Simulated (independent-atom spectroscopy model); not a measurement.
Calculated: angle-resolved photoelectron peak ratio of a uniform film on a substrate, with effective attenuation lengths from TPP-2M inelastic mean free paths (nominal band gaps) corrected for elastic scattering by the single-scattering albedo, Dirac-Hartree-Slater cross sections, magic-angle geometry in the dipole approximation. Angles are from the surface normal. Film InP (4.65 g/cm³) on GaAs (5.32 g/cm³), photon energy 5414.7 eV, peaks In 2p3/2 (film) and As 2p3/2 (substrate).

Attenuation lengths: 3.03 nm for the film peak in the film, 6.60 nm for the substrate peak in the film and 6.23 nm in the substrate.

**Question.** The model is R = R∞·[1 − exp(−d/(L_f cos θ))]/exp(−d/(L_s cos θ)), with L_f and L_s the lengths of the film and substrate peaks in the film, and R∞ = 2.327 the ratio of the two bulk signals. How thick is the film?

```tsv
emission angle (°)	film/substrate ratio
0	1.22
10	1.24
20	1.30
30	1.41
40	1.59
45	1.73
50	1.90
55	2.14
```

**Answer.** d = 1.6 nm. At normal emission 1 − exp(−d/L_f) = 0.410 and exp(−d/L_s) = 0.785, which gives R ≈ 1.22.
